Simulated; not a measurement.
## Screening candidate structures of B3C4

Computed with DFT PBE, scalar-relativistic, plane waves, PAW. The screen uses 420 eV, coarse Γ-centred meshes (up to 0.6 Å⁻¹ on the start cell), Gaussian smearing of 0.2 eV, tolerances of 0.08 eV/Å and 0.8 GPa and 16 steps at most, with the symmetry of each start kept. No spin polarisation. Energies are free energies per atom, good to about 0.1 eV/atom between metallic cells, end volumes are rough, and groups of ends are read at 0.1 Å.

The candidates are structure types from databases with the species swapped, cells proposed by chemical analogy and random cells on Wyckoff sites, with guessed sizes.

| # | made from | sites | V start (Å³/atom) |
| --- | --- | --- | --- |
| 1 | proposed by analogy (P-6m2) | B 3j; C 3j, 1e | 10.3 |
| 2 | proposed by analogy (P6/m) | B 6j; C 6j, 2c | 10.1 |
| 3 | random sites (Amm2) | B 4c, 2b; C 4e, 2b, 2a | 11.5 |
| 4 | random sites (Cmmm) | B 4e, 2a; C 2c, 4j, 2d | 10.2 |
| 5 | proposed by analogy (R-3m) | B 18h; C 6c, 18h | 9.1 |
| 6 | random sites (Amm2) | B 4e, 2b; C 8f | 10.6 |
| 7 | random sites (P6/mmm) | B 1a, 2e; C 3g, 1b | 11.5 |
| 8 | random sites (R-3m) | B 6c, 3a; C 9d, 3b | 13.1 |
| 9 | W3N4 cell (Pm-3m) | B 3c; C 1b, 3d | 8.6 |
| 10 | random sites (F-43m) | B 4d, 4a, 4c; C 16e | 10.7 |
| 11 | random sites (C2/m) | B 4f, 2d; C 8j | 10.5 |
| 12 | proposed by analogy (P6_3/m) | B 6h; C 6h, 2c | 9.1 |
| 13 | Ti4H3 cell (P-42m) | B 1a, 1c, 1d; C 4n | 10.3 |
| 14 | Fe3S4 cell (R-3m) | B 3b, 6c; C 6c, 6c | 9.9 |
| 15 | random sites (P3m1) | B 1a, 1c, 1c; C 1c, 3d | 12.4 |
| 16 | Al4C3 cell (R-3m) | B 6c, 3a; C 6c, 6c | 8.6 |
| 17 | Ni3Se4 cell (C2/m) | B 2a, 4i; C 4i, 4i | 8.7 |
| 18 | random sites (P-6m2) | B 1b, 1f, 1e; C 2i, 1a, 1c | 11.8 |
| 19 | Hf4N3 cell (I4/mmm) | B 4d, 2b; C 4e, 4c | 8.9 |
| 20 | Sn3As4 cell (P-43m) | B 3d; C 4e | 11.7 |
| 21 | random sites (P6/mmm) | B 1b, 2d; C 2e, 2e | 10.7 |
| 22 | random sites (P4/mmm) | B 2e, 1a; C 4j | 11.3 |
| 23 | random sites (R-3m) | B 9e; C 9d, 3b | 12.1 |
| 24 | proposed by analogy (P-43m) | B 3c; C 4e | 9.1 |
| 25 | random sites (P6/mmm) | B 2c, 1b; C 2d, 2e | 13.0 |
| 26 | random sites (F-43m) | B 4a, 4d, 4b; C 16e | 10.4 |
| 27 | random sites (I-4m2) | B 4f, 2a; C 8i | 10.3 |
| 28 | random sites (Cmmm) | B 4f, 2b; C 4k, 4i | 12.1 |
| 29 | proposed by analogy (R-3m) | B 6c, 6c, 6c; C 6c, 6c, 6c, 6c | 9.1 |
| 30 | random sites (P6/mmm) | B 1b, 2d; C 3g, 1a | 11.6 |
| 31 | random sites (Pm) | B 1a, 1b, 1a; C 2c, 2c | 10.7 |
| 32 | random sites (I4/m) | B 4c, 2b; C 8h | 11.0 |

Q: Rank the ends, and say which starts fall together.

A: The lowest end has space group R-3m (No. 166) and 6.6 Å³/atom; only candidate 29 reaches it. The lowest start before relaxing, candidate 2, ends close behind.

```csv
#,E start (eV/atom),E end (eV/atom),end group,V end (Å³/atom),finished,same end as
29,0.58,0.00,R-3m,6.6,yes,-
2,0.30,0.11,P6/m,12.7,yes,-
5,1.29,0.24,R-3m,8.9,stopped early,-
24,0.97,0.33,P-43m,8.4,yes,-
20,2.23,0.33,P-43m,8.3,yes,24
3,1.49,0.46,Amm2,10.7,yes,-
6,2.08,0.48,Amm2,8.4,stopped early,-
12,0.56,0.48,P6_3/m,8.3,yes,-
31,3.38,0.53,Pm,9.4,stopped early,-
1,1.04,0.59,P-6m2,13.0,yes,-
16,1.13,0.69,R-3m,7.4,yes,-
11,2.35,0.70,C2/m,10.8,stopped early,-
27,2.27,0.75,I-4m2,6.9,yes,-
17,1.85,0.80,C2/m,8.2,stopped early,-
14,2.29,0.81,R-3m,8.9,stopped early,-
13,1.47,0.83,P-42m,7.7,yes,-
21,2.73,0.95,P6/mmm,9.7,yes,-
15,2.16,1.02,P3m1,12.2,stopped early,-
30,4.85,1.05,P6/mmm,9.2,stopped early,-
28,2.84,1.13,Cmmm,9.5,stopped early,-
23,3.59,1.41,Pm-3m,6.3,yes,-
9,1.84,1.41,Pm-3m,6.4,yes,23
19,1.91,1.42,I4/mmm,6.3,yes,-
4,1.58,1.54,Cmmm,11.3,yes,-
32,3.11,1.55,I4/mmm,12.8,yes,-
22,1.82,1.62,P4/mmm,9.2,yes,-
26,2.91,1.83,F-43m,8.0,yes,-
10,5.43,1.83,F-43m,8.0,yes,26
8,1.93,1.88,R-3m,12.2,yes,-
18,3.83,2.01,P-6m2,8.1,yes,-
25,3.29,2.28,P6/mmm,9.5,yes,-
7,3.83,2.47,P6/mmm,11.8,yes,-
```

Energies count from the lowest end; groups are read at 0.1 Å. Cells stopped early, at the step cap or the time limit, are upper bounds. Ends are matched loosely, so a merged end can be a slightly distorted copy, and ends listed apart can be strained forms of one structure.

Weakly bound directions are ill-defined at this level, which has no dispersion term (P6/m), and this can change margins and order among such cells. The runs shown took about 16 CPU minutes on Intel(R) Xeon(R) Processor @ 2.70GHz, a shared host. Some types were kept out of the candidates beforehand, so the set may lack a known form.
